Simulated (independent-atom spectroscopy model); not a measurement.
## Data sheet for KAlP₄H₄O₁₄ from an independent-atom model

Density 2.483 g/cm³ (from a DFT-relaxed cell); formula mass 418 g/mol; mass fractions K 9.4 %, Al 6.5 %, P 29.6 %, H 1.0 %, O 53.6 %.

**Ion backscattering.** Calculated for a thin film: kinematic factor at the mean atomic weight, Rutherford cross section in the laboratory frame with L'Ecuyer screening, area = atoms × cross section. Energy loss, isotope splitting and nuclear resonances are left out, resolution is ideal, and atoms about as light as the ion give no peak.

Conditions: 0.2 MeV ¹H ions, scattering angle 170°.

```
energy (keV)  assignment  relative intensity  kinematic factor  cross section (b/sr)
       155.7           O                99.5            0.7786                  2.08
       172.4          Al                18.8            0.8622                  5.50
       175.8           P               100.0            0.8789                  7.32
       180.6           K                40.0            0.9028                  11.7
```

**Neutron scattering length density.** Computed from tabulated neutron scattering lengths and cross sections; absorption goes as the wavelength, and magnetic scattering is left out.

Wavelength 6 Å, hydrogen as the natural mixture.

- Scattering length density: 3.36 × 10⁻⁶ Å⁻²
- Critical q: 0.0130 Å⁻¹
- Absorption coefficient: 0.0519 cm⁻¹
- Incoherent coefficient: 1.15 cm⁻¹
- N × coherent cross section (no crystal structure): 0.296 cm⁻¹
- 1/e length, absorption and incoherent: 8.32 mm
- X-ray scattering length density at Cu Kα (rₑNΣf₁, Henke): 21.2 × 10⁻⁶ Å⁻²
